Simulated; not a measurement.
This cell of Mg₂Sn (antifluorite type, space group Fm-3m) is off equilibrium:

```yaml
crystal:
  lattice:
    - [0.00000, 6.81611, 6.81611]
    - [3.40806, 3.40806, 6.81611]
    - [3.40806, 3.40806, 0.00000]
  atoms:
    - { symbol: Sn, position: [0.00353, 0.99647, 0.99647] }
    - { symbol: Sn, position: [0.49647, 0.00353, 0.00353] }
    - { symbol: Mg, position: [0.01320, 0.23680, 0.26320] }
    - { symbol: Mg, position: [0.48680, 0.26320, 0.23680] }
    - { symbol: Mg, position: [0.01320, 0.73680, 0.76320] }
    - { symbol: Mg, position: [0.48680, 0.76320, 0.73680] }
```

Calculation: PBE (plane waves to 420 eV, PAW, scalar-relativistic). k mesh 12×12×12 (Γ-centred), Fermi-Dirac smearing 0.05 eV. Compression counts positive. With partly filled bands, energies and forces of such displacements shift with the k mesh and the smearing. At this level the bands of Mg2Sn touch or barely overlap; measurements give the solid a gap. Mg2Sn was relaxed with its symmetry unable to fall.

Question: Predict the force on every atom, in eV/Å.

Answer: 
```tsv
atom	Fx	Fy	Fz
Sn1	0.492	0.000	0.000
Sn2	-0.492	0.000	0.000
Mg3	0.000	-0.382	0.000
Mg4	0.000	0.382	0.000
Mg5	0.000	-0.382	0.000
Mg6	0.000	0.382	0.000
```

(A displaced cell: forces are minus the slopes of the energy, force constants its curvatures, and phonons follow from these.)
